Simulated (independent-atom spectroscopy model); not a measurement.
X-ray reflectivity of SiO₂ / Al₂O₃ / GaN

Calculated: specular X-ray reflectivity by Parratt recursion with Névot-Croce roughness and Henke factors; no beam divergence or background; θ is the grazing angle of incidence, not 2θ. Photon energy 17479.3 eV; layers from the top.

| layer | density (g/cm³) | thickness (nm) | roughness of its top (nm) |
| --- | --- | --- | --- |
| SiO₂ | 2.04 | 5.05 | 0.68 |
| Al₂O₃ | 3.75 | 3.26 | 0.42 |
| GaN | 6.15 | substrate | 0.41 |

```tsv
θ (°)	log₁₀ R
0.1	-0.01
0.15	-0.11
0.2	-2.07
0.25	-2.40
0.3	-2.85
0.35	-3.78
0.4	-3.95
0.45	-3.57
0.5	-3.64
0.55	-3.97
0.6	-4.44
0.65	-4.52
0.7	-4.45
0.75	-4.57
0.8	-4.92
0.85	-5.58
0.9	-7.02
0.95	-6.62
1	-6.45
1.05	-6.47
1.1	-6.27
1.15	-6.11
1.2	-6.11
1.25	-6.23
1.3	-6.45
1.35	-6.72
1.4	-7.01
1.45	-7.35
1.5	-7.85
1.55	-8.68
1.6	-8.95
1.65	-8.39
1.7	-8.19
1.75	-8.15
1.8	-8.20
1.85	-8.31
1.9	-8.47
1.95	-8.69
2	-8.98
```

The reflectivity stays below one half from 0.2° on. Away from its ends the grid shows 4 minima deeper than 0.02 in log₁₀ R, and log₁₀ R is -9.0 at 2°.
